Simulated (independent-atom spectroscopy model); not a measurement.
## X-ray reflectivity of SiO₂ / InP

Simulated: specular X-ray reflectivity by Parratt recursion with Névot-Croce roughness and Henke factors; no beam divergence or background; θ is the grazing angle of incidence, not 2θ. Photon energy 8047.8 eV; layers from the top.

```
layer  density (g/cm³)  thickness (nm)  roughness of its top (nm)
 SiO₂             2.05            3.89                       0.39
  InP             4.81       substrate                       0.77
```

(θ (°), log₁₀ R): (0.100, -0.01), (0.150, -0.02), (0.200, -0.04), (0.250, -0.09), (0.300, -0.37), (0.350, -1.19), (0.400, -1.75), (0.450, -2.26), (0.500, -2.78), (0.550, -3.41), (0.600, -4.41), (0.650, -5.01), (0.700, -4.12), (0.750, -3.82), (0.800, -3.68), (0.850, -3.62), (0.900, -3.61), (0.950, -3.63), (1.000, -3.67), (1.050, -3.73), (1.100, -3.81), (1.150, -3.90), (1.200, -4.01), (1.250, -4.13), (1.300, -4.27), (1.350, -4.42), (1.400, -4.58), (1.450, -4.75), (1.500, -4.93), (1.550, -5.11), (1.600, -5.28), (1.650, -5.43), (1.700, -5.53), (1.750, -5.59), (1.800, -5.61), (1.850, -5.62), (1.900, -5.63), (1.950, -5.64), (2.000, -5.66), (2.050, -5.69)

The reflectivity stays below one half from 0.3° on. Away from its ends the grid shows 1 minimum deeper than 0.02 in log₁₀ R, and log₁₀ R is -5.7 at 2.05°.
